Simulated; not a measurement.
TiN (rock salt, Fm-3m) at seven volumes, the unnamed program at the r²SCAN level (PAW), scaled uniformly. One row is withheld.

| V (Å³/atom) | P (GPa) |
|---|---|
| 8.624 | 33.98 |
| 8.908 | 20.83 |
| 9.192 | 9.60 |
| 9.476 | 0.00 |
| 9.761 | -8.21 |
| 10.045 | -15.24 |
| 10.329 | ? |

Task: Fit the shown pressures and predict the withheld one.

Result: P = (3/2)B₀(x^(7/2) − x^(5/2))[1 + (3/4)(B′ − 4)(x − 1)] with x = (V₀/V)^(2/3). Least squares on the six rows gives V₀ = 9.476 Å³/atom, B₀ = 296 GPa, B′ = 4.21. At V = 10.329, x = 0.9442 and P = -21.29 GPa. The run itself gave -21.25 GPa.

The r²SCAN relaxation kept the symmetry of its start. No spin polarisation was allowed. The volume moved by -36 % from the start of the relaxation.

Potentials: the later of the program's two PAW sets.
